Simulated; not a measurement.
Q: HfB2 in space group P6/mmm (No. 191; Hf on 1a, B on 2d) is relaxed with the unnamed program at the PBE level (PAW). What lattice parameters of the conventional cell result?

A: a = 3.145 Å, c = 3.487 Å.

Q: Is it a metal or does it have a gap at this level?

A: No gap at this level.

The PBE relaxation kept the symmetry of its start. No spin polarisation was allowed. Scalar-relativistic: spin–orbit coupling is off unless named, which matters more the heavier the elements.

Potentials: the later of the program's two PAW sets.
